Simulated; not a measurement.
MoP structure problem

```
MoP
1.0
    2.97419     0.00000     0.00000
    0.00000     2.97419     0.00000
    0.00000     0.00000     2.97419
Mo P
1 1
Direct
  0.00000   0.00000   0.00000
  0.50000   0.50000   0.50000
```

Task: Compute the reciprocal basis b1, b2, b3 (a_i·b_j = 2π δ_ij).

Result: rows in 1/Å:
```
2.1126  0.0000  0.0000
0.0000  2.1126  0.0000
0.0000  0.0000  2.1126
```

Zone volume 9.428 Å⁻³.

Task: How many irreducible k-points remain of a Γ-centred 8×8×8 mesh, with time reversal?

Result: 35 of 512.

Relaxed structure: PBEsol, not spin-polarised, no dispersion term. These elements were put into this structure type; it need not be a real phase. (spglib and pymatgen; tolerance 0.01 Å.)
